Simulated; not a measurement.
# Relaxation: VClO

Launch command:

```bash
dft run input.yaml --threads 2 --pin off --max-ram 4096MiB --backend cpu --events-out ev --progress --plain --runs-dir out
```

input.yaml:

```yaml
crystal:
  lattice:
    - [3.771875, -0.055516, 0.011848]
    - [-0.048466, 3.300938, -0.023814]
    - [0.024792, -0.057082, 8.012276]
  atoms:
    - { symbol: V, position: [0.026103, 0.479448, 0.126371] }
    - { symbol: V, position: [0.487294, 0.980292, 0.894362] }
    - { symbol: Cl, position: [0.9803, 0.047292, 0.32737] }
    - { symbol: Cl, position: [0.471966, 0.511051, 0.688614] }
    - { symbol: O, position: [0.989099, 0.008111, 0.937091] }
    - { symbol: O, position: [0.526161, 0.475255, 0.055372] }
kpoints:
  mp_grid: { grid: [5, 6, 3], shift: [0.5, 0.0, 0.5] }
magnetization:
  spin_polarized: true
scf:
  occupations: { method: gaussian, width: 0.0276 }
  lower_state_search: "off"
hamiltonian:
  pseudopotentials: { kind: paw }
  xc: pbe
  hubbard:
    projectors: all-electron-ortho-atomic
    sites: [{ species: V, l: d, u_eff: 2.37 }]
basis:
  ecutwfc: 420
  fft_grid_basis: typed
relax:
  max_steps: 80
  cell: { p_target: 0.0 }
output:
  forces: true
  stress: true
  eigenvalues: true
  bader: false
  populations: true
  elf: true
  write_potential: true
  volumetric_format: npy
  dos:
    e_range: [-12, 8]
    de: 0.05
    projected: { site_lists: { Cl: [Cl], O: [O], V: [V] } }
checkpoint:
  read: saved_state
```

Origin of the cell: a strained cell with displaced atoms, so it need not be a known compound.

The saved state is a converged single point of the same cell, with its larger moments on V1 up, V2 up.

Steps («new basis» is an SCF on plane waves selected anew at the same cell):

```csv
step,ΔF (meV/atom),max force component (eV/Å),P (GPa),volume (Å³),SCF iterations,step was
1,0.0,1.959,6.22,99.73,19,accepted
2,-82.8,0.909,1.13,106.56,19,accepted
3,-100.1,0.206,1.48,106.42,14,accepted
4,-105.3,0.279,-1.41,108.42,8,accepted
5,-109.6,0.070,0.23,107.13,6,accepted
6,-109.6,0.009,0.06,107.33,6,accepted
7,-109.6,0.002,-0.01,107.41,5,accepted
8,-113.3,0.003,0.32,107.41,13,new basis
9,-113.4,0.008,0.10,109.15,7,accepted
10,-113.1,0.003,0.04,111.03,10,accepted
11,-113.1,0.002,0.00,111.25,9,accepted
12,-114.5,0.002,0.04,111.25,11,new basis
13,-114.3,0.003,0.03,112.23,9,accepted
14,-114.1,0.049,-0.10,113.14,10,accepted
15,-114.0,0.010,0.01,113.47,7,accepted
16,-114.0,0.003,0.01,113.35,7,accepted
17,-114.7,0.004,0.02,113.35,10,new basis
18,-114.6,0.002,0.01,113.81,8,accepted
19,-114.5,0.002,0.00,114.29,14,accepted
20,-114.7,0.002,0.01,114.29,6,new basis
```

Step 1, with forces in eV/Å:

```xyz
6
Lattice="3.772 -0.056 0.012 -0.048 3.301 -0.024 0.025 -0.057 8.012" Properties=species:S:1:pos:R:3:forces:R:3 pbc="T T T" step=1
V     0.078    1.574    1.001   -0.436    1.430   -1.959
V     1.813    3.158    7.148    0.375    0.705   -0.206
Cl    3.703    0.083    2.633    0.090   -1.365    1.262
Cl    1.772    1.621    5.511    0.069   -0.658   -0.932
O     3.754   -0.082    7.520    0.747   -0.524    1.513
O     1.963    1.536    0.439   -0.845    0.413    0.322
```

Step 2, with forces in eV/Å:

```xyz
6
Lattice="3.796 -0.003 -0.030 -0.001 3.404 -0.019 -0.065 -0.047 8.247" Properties=species:S:1:pos:R:3:forces:R:3 pbc="T T T" step=2
V    -0.007    1.630    0.968    0.046    0.877   -0.876
V     1.848    3.344    7.361   -0.080    0.255   -0.286
Cl    3.712    0.064    2.582    0.064   -0.616    0.526
Cl    1.824    1.726    5.701    0.023   -0.412   -0.327
O     3.756   -0.065    7.817   -0.312   -0.186    0.909
O     1.882    1.662    0.402    0.259    0.081    0.054
```

Step 3, with forces in eV/Å:

```xyz
6
Lattice="3.675 -0.004 0.007 -0.001 3.388 -0.012 0.012 -0.026 8.549" Properties=species:S:1:pos:R:3:forces:R:3 pbc="T T T" step=3
V    -0.012    1.697    1.007   -0.002    0.004    0.023
V     1.841    3.357    7.610   -0.003    0.005   -0.027
Cl    3.652    0.003    2.726    0.006    0.004   -0.008
Cl    1.839    1.660    5.911    0.003   -0.008    0.003
O     3.678   -0.031    8.317   -0.006   -0.004   -0.197
O     1.827    1.694    0.319    0.002   -0.001    0.206
```

Step 4, with forces in eV/Å:

```xyz
6
Lattice="3.863 -0.003 0.007 -0.003 3.342 -0.012 0.013 -0.026 8.397" Properties=species:S:1:pos:R:3:forces:R:3 pbc="T T T" step=4
V    -0.015    1.675    0.971   -0.001   -0.001   -0.277
V     1.931    3.312    7.493    0.000    0.006    0.279
Cl    3.848    0.008    2.700    0.000   -0.006   -0.006
Cl    1.934    1.636    5.782    0.000   -0.004    0.010
O     3.864   -0.030    8.106    0.002    0.002   -0.134
O     1.917    1.671    0.377    0.000    0.002    0.128
```

Step 5, with forces in eV/Å:

```xyz
6
Lattice="3.804 -0.003 0.006 -0.002 3.355 -0.012 0.011 -0.027 8.396" Properties=species:S:1:pos:R:3:forces:R:3 pbc="T T T" step=5
V    -0.015    1.681    0.960   -0.001    0.002    0.070
V     1.900    3.323    7.502   -0.001    0.001   -0.070
Cl    3.788    0.007    2.684    0.000   -0.001   -0.006
Cl    1.903    1.640    5.796    0.000   -0.001    0.007
O     3.803   -0.031    8.095    0.000   -0.001   -0.013
O     1.888    1.678    0.386    0.001    0.000    0.012
```

Step 8, with forces in eV/Å:

```xyz
6
Lattice="3.799 -0.003 0.006 -0.002 3.363 -0.013 0.011 -0.028 8.409" Properties=species:S:1:pos:R:3:forces:R:3 pbc="T T T" step=8
V    -0.014    1.685    0.965    0.000    0.000    0.000
V     1.897    3.330    7.509    0.000    0.000    0.000
Cl    3.783    0.007    2.686    0.000    0.000   -0.002
Cl    1.900    1.644    5.807    0.000    0.000    0.002
O     3.798   -0.032    8.110   -0.001    0.001    0.003
O     1.886    1.682    0.384    0.001    0.000   -0.003
```

Step 14, with forces in eV/Å:

```xyz
6
Lattice="3.801 0.000 0.004 0.000 3.362 -0.007 0.005 -0.011 8.853" Properties=species:S:1:pos:R:3:forces:R:3 pbc="T T T" step=14
V    -0.013    1.684    0.975    0.000   -0.002   -0.043
V     1.895    3.349    7.955    0.000    0.001    0.049
Cl    3.786    0.006    2.694    0.000    0.000   -0.004
Cl    1.896    1.665    6.247    0.000   -0.001    0.003
O     3.794   -0.012    8.556   -0.001   -0.001   -0.001
O     1.888    1.682    0.386    0.001    0.002   -0.004
```

Step 20, with forces in eV/Å:

```xyz
6
Lattice="3.798 0.000 0.003 0.000 3.364 -0.006 0.003 -0.007 8.943" Properties=species:S:1:pos:R:3:forces:R:3 pbc="T T T" step=20
V    -0.013    1.685    0.974    0.000    0.000    0.001
V     1.891    3.356    8.050    0.000    0.000    0.000
Cl    3.784    0.005    2.691    0.000    0.000   -0.001
Cl    1.892    1.671    6.341    0.000    0.000    0.001
O     3.790   -0.008    8.646    0.000    0.000   -0.002
O     1.887    1.683    0.386    0.000    0.000    0.002
```

```yaml
Free_energy_lowered_by: 114.7 meV/atom
Volume_change: 14.59 %
Final_pressure: 0.01 GPa
Relaxation_steps_listed: 20
Site_moments_at_the_end_small_spheres_which_read_low: V1 +1.5, V2 +1.5 μB
Total_moment: 4.00 μB
```

Caveats: no dispersion correction, so spacings can come out too large where layers or molecules are weakly bound; the magnetic state was chosen at the start cell and may not be the lowest after relaxing.

The run took 250 s of wall time on 2 CPU thread(s) of a shared host, from a saved density.
